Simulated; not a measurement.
Relaxed-ion elastic tensor of TiPbO3 in space group P4mm (No. 99; Ti on 1b, Pb on 1a, O on 2c, O on 1b) in GPa (Voigt order), the unnamed program at the PBEsol level (PAW); density 7.92 g/cm³, 12.72 Å³ per atom.

```
 239   103  71.9   0.0   0.0   0.0
 103   239  71.9   0.0   0.0   0.0
71.9  71.9  42.3   0.0   0.0   0.0
 0.0   0.0   0.0  54.6   0.0   0.0
 0.0   0.0   0.0   0.0  54.6   0.0
 0.0   0.0   0.0   0.0   0.0  99.4
```

Problem. Is the crystal mechanically stable?

Solution. Yes: the smallest eigenvalue of C is 11.1 GPa.

Problem. Work out the Voigt and Reuss bounds. Is their mean of use?

Solution. K_V = 113, K_R = 29.7; G_V = 59.9, G_R = 22.2 GPa. The bounds lie so far apart that a Hill average or a Debye temperature from it would say little.

The PBEsol relaxation kept the symmetry of its start; of distortions, only those at the zone centre were tested. The run is not spin-polarised. Scalar-relativistic: spin–orbit coupling is off unless named, which matters more the heavier the elements.

Potentials: the earlier of the program's two PAW sets. The files were generated under PBE; for other functionals the program regenerates the frozen cores, and for LDA and PBEsol the local potential too.
